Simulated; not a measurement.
ZnInGaO4 in space group R3m (No. 160; Pearson symbol hR7) at seven volumes, PBEsol in a plane-wave PAW code, shape and atoms relaxed at each. One row is withheld.

```
V (Å³/atom)  P (GPa)  gap on the k-mesh (eV)
-----------  -------  ----------------------
10.621         20.00                    1.54
10.971             ?                       ?
11.321          5.60                    1.29
11.671          0.01                    1.17
12.022         -4.73                    1.06
12.372         -8.74                    0.96
12.722        -12.12                    0.86
```

Task: Fit the shown pressures and predict the withheld one.

Result: Third-order Birch–Murnaghan: P = (3/2)B₀(x^(7/2) − x^(5/2))[1 + (3/4)(B′ − 4)(x − 1)] with x = (V₀/V)^(2/3). Least squares on the six rows gives V₀ = 11.672 Å³/atom, B₀ = 171.0 GPa, B′ = 4.54. At V = 10.971, x = 1.0422 and P = 12.19 GPa. The run itself gave 12.20 GPa.

Task: Do the same for the gap.

Result: A parabola in y = ln(V/V₀) gives E_g = 1.17 + (-3.8)y + (2)y² eV; at y = -0.0619 that is 1.41 eV. The run gave 1.41 eV.

Symmetry was held in the PBEsol relaxation. Scalar-relativistic: spin–orbit coupling is off unless named, which matters more the heavier the elements.

Potentials: the earlier of the program's two PAW sets. The files were generated under PBE; for other functionals the program regenerates the frozen cores, and for LDA and PBEsol the local potential too.
